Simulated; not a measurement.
Relaxed-ion elastic tensor of LaNbO₄ in space group I4_1/a (No. 88; La on 4a, Nb on 4b, O on 16f) in GPa (Voigt order), plane-wave PAW PBEsol; density 5.93 g/cm³, 13.82 Å³ per atom.

```
  189    126   71.0    0.0    0.0   47.5
  126    189   71.0    0.0    0.0  -47.5
 71.0   71.0    161    0.0    0.0    0.0
  0.0    0.0    0.0   33.1    0.0    0.0
  0.0    0.0    0.0    0.0   33.1    0.0
 47.5  -47.5    0.0    0.0    0.0   22.3
```

Problem. Is the crystal mechanically stable?

Solution. No: the smallest eigenvalue of C is -27.6 GPa.

The first step of the workflow began from a Materials Project structure, measured or hypothetical; the Crystallography Open Database files this formula in space group No. 88, but the cells were not matched. Its standing as an ambient phase is unchecked. Symmetry was held in the PBEsol relaxation. At this level the phase is mechanically unstable. No spin polarisation was allowed. Scalar-relativistic: spin–orbit coupling is off unless named, which matters more the heavier the elements.

Potentials: the later of the program's two PAW sets.
